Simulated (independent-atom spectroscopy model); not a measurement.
## Ion backscattering of Li₃V₅O₈

Material: Li₃V₅O₈, density 4.232 g/cm³ (from a DFT-relaxed cell). Simulated ion backscattering from a thin film (Rutherford cross sections with L'Ecuyer screening, mean atomic weights, no energy loss or resonances); ideal resolution, and atoms about as light as the ion give no peak.

Conditions: 2 MeV ⁴He ions, scattering angle 150°.

```
energy (keV)  assignment  relative intensity  kinematic factor  cross section (b/sr)
         169          Li                0.50            0.0844               0.00652
         770           O                17.5            0.3848                0.0850
        1491           V               100.0            0.7454                 0.776
```
